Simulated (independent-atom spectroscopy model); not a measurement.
Neutron scattering length density of Mg₂V₃O₈

Material: Mg₂V₃O₈, density 3.798 g/cm³ (from a DFT-relaxed cell). Computed from tabulated neutron scattering lengths and cross sections; absorption goes as the wavelength, and magnetic scattering is left out.

Input settings:

```yaml
task: "neutron"
elements: ["Mg", "V", "O"]
counts: [2, 3, 8]
density: 3.798   # g/cm^3
wavelength: 6.0   # A
hydrogen: "none present"
```

Wavelength 6 Å.

```
Scattering length density                                : 3.88 × 10⁻⁶ Å⁻²
Critical q                                               : 0.0140 Å⁻¹
Absorption coefficient                                   : 0.356 cm⁻¹
Incoherent coefficient                                   : 0.107 cm⁻¹
N × coherent cross section (no crystal structure)        : 0.286 cm⁻¹
1/e length, absorption and incoherent                    : 21.6 mm
X-ray scattering length density at Cu Kα (rₑNΣf₁, Henke) : 30.9 × 10⁻⁶ Å⁻²
```
